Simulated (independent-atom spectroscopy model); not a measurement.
# X-ray fluorescence of Er₅Si₂Sb₂

Material: Er₅Si₂Sb₂, density 8.37 g/cm³ (from a DFT-relaxed cell). Calculated with the Sherman equation for a thick sample under monochromatic light: primary fluorescence only, ideal detector. Only a fixed set of main lines is modelled (Kα, Kβ; from Sc Lℓ, Lη, Lα, Lβ1-4,6,15, Lγ1-3; from Gd Mα and Mβ, which are rough), and Siegbahn partners within 80 eV are merged at their weighted mean. Lines under 1 keV or 0.3 % are left out.

Input settings:

```yaml
task: "xrf"
elements: ["Er", "Si", "Sb"]
counts: [5, 2, 2]
density: 8.37   # g/cm^3
photon_energy: 30.0   # keV
incidence_angle: 45   # deg
take_off_angle: 45   # deg
```

Conditions: 30 keV photons, incidence 45°, take-off 45° from the surface.

```
energy (keV)  assignment  relative intensity  depth (μm)
       1.405    Er Mα1,2                 1.6        0.43
       1.449       Er Mβ                0.32        0.22
       3.604    Sb Lα1,2                 1.4        0.99
       3.844      Sb Lβ1                0.82         1.2
       3.915    Sb Lβ3,4                0.91         1.2
       6.151       Er Lℓ                 3.2         2.6
       6.944    Er Lα1,2               100.0         3.5
       7.058       Er Lη                 1.8         3.6
       7.745      Er Lβ4                23.7         4.5
       7.811      Er Lβ1                86.5         4.6
       7.909      Er Lβ6                 1.4         4.8
       7.939      Er Lβ3                34.1         4.8
       8.189   Er Lβ2,15                25.1         5.2
       9.088      Er Lγ1                11.5         3.5
       9.412    Er Lγ2,3                 8.9         3.0
```

The depth is the 1/e sampling depth of each line in this geometry.

No peak is listed for Si: its lines are not excited, lie outside the range or fall under the cut.
